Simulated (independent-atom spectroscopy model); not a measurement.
Simulated: angle-resolved photoelectron peak ratio of a uniform film on a substrate, with effective attenuation lengths from TPP-2M inelastic mean free paths (nominal band gaps) corrected for elastic scattering by the single-scattering albedo, Dirac-Hartree-Slater cross sections, magic-angle geometry in the dipole approximation. Angles are from the surface normal. Film ZrO₂ (5.46 g/cm³) on SrTiO₃ (5.12 g/cm³), photon energy 1486.7 eV, peaks Zr 3p3/2 (film) and Ti 2p3/2 (substrate).

Attenuation lengths: 1.87 nm for the film peak in the film, 1.70 nm for the substrate peak in the film and 1.69 nm in the substrate.

Task: The model is R = R∞·[1 − exp(−d/(L_f cos θ))]/exp(−d/(L_s cos θ)), with L_f and L_s the lengths of the film and substrate peaks in the film, and R∞ = 1.771 the ratio of the two bulk signals. How thick is the film?

```tsv
emission angle (°)	film/substrate ratio
0	27.6
10	29.0
20	33.6
30	44.0
40	68.5
45	94.0
50	141
55	242
```

Result: d = 4.8 nm. At normal emission 1 − exp(−d/L_f) = 0.923 and exp(−d/L_s) = 0.0591, which gives R ≈ 27.6.
